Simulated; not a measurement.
Consider the following.

AlPd (CsCl type, Pm-3m), a = b = c = 3.042 Å, α = β = γ = 90.00°.

This is the PBEsol-relaxed structure.

Question: All from PBEsol (plane waves, PAW), unless another level is named. Give the bulk modulus (Birch–Murnaghan fit).

Answer: 170 GPa.

Question: What about the highest zone-centre frequency?

Answer: 238 cm⁻¹.

Question: Predict the elastic constants (relaxed ions, GPa).

Answer: C11 = 209, C12 = 152, C44 = 89.8.

The start of the workflow was typed in or built on a structure type; the Crystallography Open Database copy checked does not list it. Its standing as an ambient phase is unchecked. Symmetry was held in the PBEsol relaxation; of distortions, only those at the zone centre were tested. No spin polarisation was allowed. As this level gives no gap, shear constants depend on the k-mesh and smearing (Fermi–Dirac, 0.1 eV here). As this level gives no gap, phonon frequencies hold no LO–TO term and depend on the k-mesh and smearing (Fermi–Dirac, 0.1 eV here).

Potentials: the earlier of the program's two PAW sets. The files were generated under PBE; for other functionals the program regenerates the frozen cores, and for LDA and PBEsol the local potential too.
